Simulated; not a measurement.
# Ba3AlS4Br: gradients before and after relaxing the atoms

Start: a COD entry, atoms as given.

Space group Pnma (No. 62); a = 12.3743, b = 9.5728, c = 8.4609 Å.

```
site  Wyckoff  site symmetry       x       y       z
 Ba1       4c            .m.  0.0250  0.2500  0.4133
 Ba5       8d              1  0.8353  0.9788  0.0911
  Al       4c            .m.  0.8945  0.2500  0.8107
 S17       8d              1  0.0719  0.9486  0.3118
 S25       4c            .m.  0.2178  0.2500  0.6339
 S29       4c            .m.  0.9919  0.2500  0.0337
  Br       4c            .m.  0.2682  0.2500  0.1676
```

One atom of each set is listed.

All values are calculated (DFT, PBE, plane waves and PAW, scalar-relativistic, 420 eV cutoff, Γ-centred 3×3×4 k-points, Fermi–Dirac smearing 0.02 eV), not measured.

The largest force at the start is 0.23 eV/Å. Relaxing the ions at fixed cell moves them by 0.038 Å at most (atom 28, S) and 0.019 Å rms.

| site | moved (Å) | first shell before | first shell after | V_zz before (10²¹ V/m²) | η before |
| --- | --- | --- | --- | --- | --- |
| Ba1 | 0.021 | 6 S at 3.03–3.24 Å, 2 Br at 3.25–3.66 Å | 6 S at 3.02–3.25 Å, 2 Br at 3.27–3.65 Å | 4.74 | 0.30 |
| Ba5 | 0.015 | 7 S at 3.24–3.66 Å, 2 Br at 3.35–3.41 Å; also 1 Al at 3.59 Å | 7 S at 3.23–3.65 Å, 2 Br at 3.36–3.41 Å; also 1 Al at 3.58 Å | 5.49 | 0.37 |
| Al | 0.005 | 4 S at 2.20–2.24 Å | 4 S at 2.22–2.25 Å | -1.06 | 0.14 |
| S17 | 0.015 | 1 Al at 2.20 Å | 1 Al at 2.22 Å | 3.13 | 0.33 |
| S25 | 0.038 | 1 Al at 2.24 Å | 1 Al at 2.25 Å | 2.31 | 0.13 |
| S29 | 0.010 | 1 Al at 2.24 Å | 1 Al at 2.25 Å | 3.04 | 0.04 |
| Br | 0.015 | 6 Ba at 3.25–3.66 Å | 6 Ba at 3.27–3.65 Å | 4.22 | 0.97 |

**Question.** What are V_zz and η after the relaxation?

**Answer.** 

```
site  V_zz after  η after  change of V_zz
 Ba1        4.86     0.38           +0.12
 Ba5        5.40     0.43           -0.09
  Al       -1.02     0.18           +0.04
 S17        3.44     0.31           +0.31
 S25        2.70     0.10           +0.39
 S29        3.45     0.02           +0.41
  Br       -4.10     0.99               –
```

The largest change of V_zz along a kept axis is on S29, from 3.04 to 3.45. In per cent, |V_zz| changes by -2 to +3 on Ba, -4 on Al, +10 to +17 on S (all sites that start above 0.5, bar those whose gradient vanishes or changes sign or whose main axis turns by over 40°). On Br the largest principal value lies along another axis in the second run, so the two V_zz can't be compared directly.

Without spin–orbit coupling (the program notes it for Ba) the gradients can shift by some per cent, and by up to a factor of two, as the program warns.

Timing: of two timed runs behind this (inputs of 36 atoms), the shorter took 4.4 min of wall time and the longer 9.7 min, on one thread of Arm Neoverse V2. Launch command: `dft run input.yaml --threads 1 --pin off --max-ram 3072MiB --backend cpu --events-out ev --progress --plain --runs-dir out`. The hosts were shared, and the program was a development build.
